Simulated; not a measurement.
With LDA in a plane-wave PAW code, TaRu in the L1₀ or tetragonal B2 structure (P4/mmm) relaxes to a = 3.002 Å, c = 3.367 Å. Against the elements it lies at -0.28 eV/atom, with no fitted shifts.

Electronic character: metallic (no gap).

An equation-of-state fit gives a bulk modulus of 2880 kbar. The relaxed-ion elastic constants in GPa are C11 = 415, C12 = 220, C13 = 234, C33 = 385, C44 = 70.6, C66 = 71.2. The elastic constants imply a Debye temperature near 303 K. The highest mode at Γ lies at 4.68 THz.

The first step of the workflow began from a Materials Project structure, measured or hypothetical; the Crystallography Open Database files this formula in space group No. 123, but the cells were not matched. Whether it is the stable phase at ambient conditions was not checked. Symmetry was held in the LDA relaxation; of distortions, only those at the zone centre were tested. The run is not spin-polarised. As this level gives no gap, shear constants depend on the k-mesh and smearing (Fermi–Dirac, 0.1 eV here). As this level gives no gap, phonon frequencies hold no LO–TO term and depend on the k-mesh and smearing (Fermi–Dirac, 0.1 eV here). Axis ratios of metals converge slowly with the k-mesh, so a and c are less sure than the volume. The references are the lowest solids computed at this level, not always the standard phases. Spin–orbit coupling is left out wherever it is not named.

Potentials: the later of the program's two PAW sets.
